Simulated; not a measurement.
AlOF:
```cif
data_Al3F3O3
_chemical_formula_sum 'Al3 O3 F3'
_space_group_name_H-M_alt 'P1'
_space_group_IT_number 1
_space_group_name_Hall 'P 1'
_cell_length_a 5.20152
_cell_length_b 5.47518
_cell_length_c 5.75760
_cell_angle_alpha 88.054
_cell_angle_beta 88.912
_cell_angle_gamma 61.849
loop_
_atom_site_label
_atom_site_type_symbol
_atom_site_symmetry_multiplicity
_atom_site_Wyckoff_symbol
_atom_site_fract_x
_atom_site_fract_y
_atom_site_fract_z
_atom_site_occupancy
Al1 Al 1 a 0.48784 0.52910 0.79053 1
Al2 Al 1 a 0.97987 0.48082 0.19191 1
Al3 Al 1 a 0.53971 0.00144 0.52232 1
O1 O 1 a 0.42727 0.85853 0.74768 1
F1 F 1 a 0.76825 0.38635 0.01743 1
O2 O 1 a 0.80811 0.76006 0.35109 1
F2 F 1 a 0.20350 0.52615 0.97801 1
F3 F 1 a 0.21905 0.16347 0.31810 1
O3 O 1 a 0.56641 0.29406 0.58293 1
```

Relaxed at zero pressure with PBE in a plane-wave PAW code.

Task: The volume is lowered by 3 % and shape and atoms relax at that volume. What pressure results, and how do the axes share the change?

Result: 0.2 GPa; a -1.6 %, b -1.3 %, c -0.9 %; the energy rises by 0 meV/atom.

Task: The gap sampled on the k-mesh is 4.04 eV before. And after?

Result: 4.08 eV.

Task: Give the new structure.

Result: 
Space group P1 (No. 1); a = 5.1192 Å, b = 5.4056 Å, c = 5.7040 Å, α = 86.85°, β = 87.78°, γ = 62.80°

| atom | site | symmetry | x | y | z |
|---|---|---|---|---|---|
| Al | 1a | 1 | 0.4877 | 0.5293 | 0.7900 |
| Al | 1a | 1 | 0.9697 | 0.4771 | 0.1957 |
| Al | 1a | 1 | 0.5485 | 0.0057 | 0.5211 |
| O | 1a | 1 | 0.4353 | 0.8612 | 0.7556 |
| F | 1a | 1 | 0.7510 | 0.3798 | 0.0300 |
| O | 1a | 1 | 0.8158 | 0.7633 | 0.3484 |
| F | 1a | 1 | 0.1880 | 0.5195 | 0.9626 |
| F | 1a | 1 | 0.2214 | 0.1635 | 0.3229 |
| O | 1a | 1 | 0.5827 | 0.3006 | 0.5736 |

The phase is kept; no other phase was compared at this pressure.

The start of the workflow was typed in or built on a structure type; neither database checked (COD, Materials Project) lists it. Whether it is the stable phase at ambient conditions was not checked. The cell was relaxed with PBE; whether a distortion lowers the energy is not shown.

Potentials: the earlier of the program's two PAW sets.
